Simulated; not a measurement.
Bi$_{2}$LiTe$_{3}$ in space group P-3m1 (No. 164; Te on 2d, Bi on 2d, Te on 1a, Li on 1b), DFT-PBE+D3(BJ) with PAW potentials, all energies at zero smearing, with the estimated change up to a 700 eV cutoff added, with one set of potentials and settings (totals compare only within such a set). Cell of 6 atoms (3 Te, 2 Bi, 1 Li): -45942.023 eV.

```json
[
 {"element": "Te", "reference phase": "P3_221, 3 atoms in the cell", "E (eV/atom)": "-6980.3969"},
 {"element": "Bi", "reference phase": "R-3m, 2 atoms in the cell", "E (eV/atom)": "-12397.0013"},
 {"element": "Li", "reference phase": "P6_3/mmc, 2 atoms in the cell", "E (eV/atom)": "-204.8681"}
]
```

Formation energy per atom, worked out: (-45942.023 − 3×(-6980.3969) − 2×(-12397.0013) − 1×(-204.8681))/6 = -0.327 eV/atom (-32 kJ per mol of atoms), at 0 K, without zero-point energy or fitted corrections.

The cell is a constructed one: a structure type filled with these elements; neither database checked (COD, Materials Project) lists it. Whether it is the stable phase at ambient conditions was not checked. Symmetry was held in the PBE+D3(BJ) relaxation; of distortions, only those at the zone centre were tested. The references are the lowest solids computed at this level, not always the standard phases. Spin–orbit coupling is left out wherever it is not named.

Potentials: the later of the program's two PAW sets.
